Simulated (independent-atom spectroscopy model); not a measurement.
Ion backscattering of LuNiBC

Material: LuNiBC, density 9.224 g/cm³ (from a DFT-relaxed cell). Calculated for a thin film: kinematic factor at the mean atomic weight, Rutherford cross section in the laboratory frame with L'Ecuyer screening, area = atoms × cross section. Energy loss, isotope splitting and nuclear resonances are left out, resolution is ideal, and atoms about as light as the ion give no peak.

Conditions: 0.2 MeV ¹H ions, scattering angle 170°.

| energy (keV) | assignment | relative intensity | kinematic factor | cross section (b/sr) |
| --- | --- | --- | --- | --- |
| 138.0 | B | 0.52 | 0.6901 | 0.807 |
| 143.3 | C | 0.76 | 0.7163 | 1.16 |
| 186.8 | Ni | 16.4 | 0.9341 | 25.2 |
| 195.5 | Lu | 100.0 | 0.9774 | 154 |
